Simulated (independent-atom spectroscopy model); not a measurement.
Model calculation of the specular X-ray reflectivity by Parratt recursion with Névot-Croce roughness and Henke factors; no beam divergence or background; θ is the grazing angle of incidence, not 2θ. Photon energy 8047.8 eV (λ = 1.5406 Å).

Task: A film of Ni lies on GaAs (density 5.32 g/cm³, roughness 0.67 nm). What thickness, density and surface roughness give this curve?

(θ (°), log₁₀ R): (0.100, -0.01), (0.150, -0.01), (0.200, -0.01), (0.250, -0.02), (0.300, -0.03), (0.350, -0.18), (0.400, -0.43), (0.450, -0.86), (0.500, -1.50), (0.550, -2.23), (0.600, -2.23), (0.650, -2.10), (0.700, -2.15), (0.750, -2.34), (0.800, -2.68), (0.850, -3.18), (0.900, -3.74), (0.950, -3.66), (1.000, -3.44), (1.050, -3.39), (1.100, -3.49), (1.150, -3.71), (1.200, -4.10), (1.250, -4.75), (1.300, -5.49), (1.350, -4.91), (1.400, -4.64), (1.450, -4.59), (1.500, -4.69), (1.550, -4.94), (1.600, -5.35), (1.650, -6.13), (1.700, -7.45), (1.750, -6.14), (1.800, -5.83), (1.850, -5.79), (1.900, -5.89), (1.950, -6.12), (2.000, -6.49), (2.050, -7.01)

Result: The curve was made with thickness 10.7 nm, density 7.97 g/cm³ and roughness 0.93 nm. In a fit the fringe spacing fixes the thickness, the fringe contrast, and the critical angle where the film's is the higher one, the density, and the decay at high angle the roughness. Three successive clear minima on this grid, from 0.9° to 1.7°, give λ/(2Δsin θ) ≈ 11 nm without a refraction correction.
